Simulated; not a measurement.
AlN:
```
CELL_PARAMETERS angstrom
      0.00000     2.03527     2.03527
      2.03527     0.00000     2.03527
      2.03527     2.03527     0.00000
ATOMIC_POSITIONS crystal
  Al 0.00000 0.00000 0.00000
  N  0.50000 0.50000 0.50000
```

Relaxed with PBE.

Q: Give charges and volumes of the independent atoms from Bader basins, plane-wave PAW PBE.

A: 

| atom | Bader charge (e) | Bader volume (Å³) |
|---|---|---|
| Al1 | +2.49 | 3.4 |
| N2 | -2.49 | 13.4 |

Space group Fm-3m (rock salt). This is a known high-pressure phase of the composition, computed here at zero pressure and temperature. Phonons on a q-mesh show no instability.

Potentials: the later of the program's two PAW sets.
